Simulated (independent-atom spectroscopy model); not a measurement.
**Angle-resolved photoemission from 0.38 nm Be on Si**

Simulated: angle-resolved photoelectron peak ratio of a uniform film on a substrate, with effective attenuation lengths from TPP-2M inelastic mean free paths (nominal band gaps) corrected for elastic scattering by the single-scattering albedo, Dirac-Hartree-Slater cross sections, magic-angle geometry in the dipole approximation. Angles are from the surface normal. Film Be (1.63 g/cm³) on Si (2.33 g/cm³), photon energy 1486.7 eV, peaks Be 1s (film) and Si 2s (substrate).

Attenuation lengths: 3.13 nm for the film peak in the film, 3.06 nm for the substrate peak in the film and 2.75 nm in the substrate.

The ratio is R = R∞·[1 − exp(−d/(L_f cos θ))]/exp(−d/(L_s cos θ)), with L_f and L_s the first two lengths and R∞ = 0.5032 the ratio of the bulk signals, which holds the third.

| emission angle (°) | film/substrate ratio |
| --- | --- |
| 0 | 0.0651 |
| 10 | 0.0662 |
| 20 | 0.0695 |
| 30 | 0.0759 |
| 40 | 0.0867 |
| 45 | 0.0946 |
| 50 | 0.105 |
| 55 | 0.119 |
